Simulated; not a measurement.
MgSnN$_{2}$:
Space group Pna2₁ (No. 33); a = 5.9121 Å, b = 6.8847 Å, c = 5.4770 Å, α = β = γ = 90.00°

```
atom  site  symmetry       x       y       z
----  ----  --------  ------  ------  ------
Mg      4a         1  0.4168  0.1245  0.4929
Sn      4a         1  0.0832  0.1257  0.9957
N       4a         1  0.0786  0.1222  0.3751
N       4a         1  0.0851  0.6274  0.3772
```

Relaxed with PBEsol. 

Question: HSE06 on this cell (PAW) gives a gap of 2.27 eV. What does PBEsol give?

Answer: 1.12 eV.

Cost on shared cores: the PBEsol run (SCF on a 5×4×5 mesh, then bands and DOS) very roughly 9 core-minutes, the HSE06 run (SCF on 3×3×3, then a few points) around 13 core-minutes (rough); the tasks are unlike.

Space group Pna2_1. Symmetry was held in the PBEsol relaxation. Spin–orbit coupling is left out wherever it is not named.

Potentials: the later of the program's two PAW sets.

The program is a plane-wave DFT code.
